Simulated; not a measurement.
The relaxed structure here is a generated cell of Fe2O3: the first start was made by a random draw of sites in a space group, and the end was not matched to a known phase here, so it may be hypothetical. Known forms of Fe2O3 include space group No. 167.

One stationary structure of Fe2O3. The numbers are results of PBEsol (plane waves to 420 eV, PAW, scalar-relativistic), not measurements.

```cif
data_Fe2O3
_chemical_formula_sum 'Fe2 O3'
_space_group_name_H-M_alt 'P 1'
_space_group_IT_number 1
_cell_length_a 3.63991
_cell_length_b 3.63991
_cell_length_c 3.63991
_cell_angle_alpha 90.000
_cell_angle_beta 90.000
_cell_angle_gamma 90.000
loop_
_space_group_symop_operation_xyz
  'x, y, z'
loop_
_atom_site_label
_atom_site_type_symbol
_atom_site_fract_x
_atom_site_fract_y
_atom_site_fract_z
_atom_site_occupancy
Fe1 Fe 0.00000 0.00000 0.00000 1
Fe2 Fe 0.50000 0.50000 0.50000 1
O1 O 0.00000 0.50000 0.50000 1
O2 O 0.50000 0.00000 0.50000 1
O3 O 0.50000 0.50000 0.00000 1
```

Question: Find the space group and the Wyckoff positions (tolerance 0.01 Å).

Answer: Space group Pm-3m (No. 221); a = b = c = 3.6399 Å, α = β = γ = 90.00°

```tsv
atom	site	symmetry	x	y	z
Fe	1a	m-3m	0.0000	0.0000	0.0000
Fe	1b	m-3m	0.5000	0.5000	0.5000
O	3c	4/mm.m	0.0000	0.5000	0.5000
```

Question: Give the shortest distances between elements (the closest pairs, up to four, under 3.6 Å).

Answer: Fe–O 1.82 Å; O–O 2.57 Å; Fe–Fe 3.15 Å.

```yaml
volume_per_atom: 9.65 Å³
band_gap: zero (metallic)
Density of states at the Fermi level: about 0.83 states/eV/atom (0.05 eV Fermi–Dirac broadening, 13×13×13 k-mesh)
magnetic_moment: net 1.41 μB/atom, ferromagnetic
```

Spin state reached: ferromagnetic (net 1.41 μB/atom), from parallel starting moments; other spin orders were not run from this start. Real Fe2O3 is an antiferromagnetic insulator. No Hubbard U is applied. A magnetic insulating state can be missed without it.

The run could not lose the symmetry of its start: the end is stationary, and may be a saddle point rather than a minimum.

All atoms sit on sites fixed by symmetry, so only the cell could relax.
